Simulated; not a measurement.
A plane-wave DFT run (scalar-relativistic PAW potentials unless the input names others): input and command.

```yaml
crystal:
  lattice:
    - [2.5196845176, 0.0, 0.0]
    - [0.0, 2.5196845176, 0.0]
    - [0.0, 0.0, 26.1267440352]
  atoms:
    - { symbol: Cu, position: [0.5, 0.5, 0.325337133] }
    - { symbol: Cu, position: [0.0, 0.0, 0.3935310881] }
    - { symbol: Cu, position: [0.5, 0.5, 0.4617595493] }
    - { symbol: Cu, position: [0.0, 0.0, 0.5301405392] }
    - { symbol: Cu, position: [0.5, 0.5, 0.5961312211] }
    - { symbol: B, position: [0.8333333333, 0.8333333333, 0.7687555361] }
basis:
  ecutwfc: 420
kpoints:
  mp_grid: { grid: [11, 11, 1] }
hamiltonian:
  xc: pbesol
scf:
  max_iter: 75
output:
  forces: true
  eigenvalues: true
  stress: true
efield:
  axis: 3
  dipole_correction: true
  ramp_width: 0.04
```

```bash
dft run input.yaml --threads 2 --pin off --max-ram 5120MiB --backend cpu --events-out ev --progress --plain --runs-dir out
```

Will this input run?

The program refuses it, because of no occupation method (scf.occupations: {"method": "gaussian", "width": 0.1} → not typed). With the sound run's settings it is accepted.

Abridged log:
```
Error: YAML parse error: `scf.occupations.method` is required: fixed only where the cell keeps a band gap throughout the run, explicit beside scf.occupations.values (under evaluate: without them), else a smearing such as fermi_dirac (scf.occupations.width is optional; its entry in the input reference gives the default)
```